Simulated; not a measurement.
FrI (rocksalt structure)

Computed with an electronic-structure code (plane waves, PAW, 600 eV cutoff): PBEsol, scalar-relativistic, no spin polarisation, 8×8×8 k-mesh, Gaussian smearing of 0.05 eV; PAW files: the program's generated set soft_2.

```
CELL_PARAMETERS angstrom
0.00000 3.97046 3.97046
3.97046 0.00000 3.97046
3.97046 3.97046 0.00000
ATOMIC_POSITIONS crystal
Fr 0.50000 0.50000 0.50000
I 0.00000 0.00000 0.00000
```

The start was a prototype's sites filled with these elements, not a measured cell.

At this volume the pressure is -0.52 GPa; it isn't quite the equilibrium of this level of theory.

```json
{
  "Space group": "Fm-3m (No. 225)",
  "Volume": "62.59 Å³/atom"
}
```

Task: Estimate the band gap at this level of theory (PBEsol).

Result: 3.45 eV.

Formal charges Fr⁺, I⁻ balance and leave closed shells on every ion, so a band insulator is expected, and the gap is 3.45 eV.

Within 0.6 eV of the edges the projected states are 95 % I 5p at the top of the valence band and 84 % Fr 7s at the bottom of the conduction band. Crossing the gap moves an electron from the anion's filled p shell to the metal's empty orbitals, as in ionic insulators.

Semilocal functionals underestimate band gaps, commonly by a third or more. For elements this heavy, spin–orbit coupling would shift levels and gaps; it isn't included here.

Cost: the PBEsol single point behind this (2 atoms in its input) took 5.2 s of wall time on 4 threads (processor not recorded). The program was a development build.
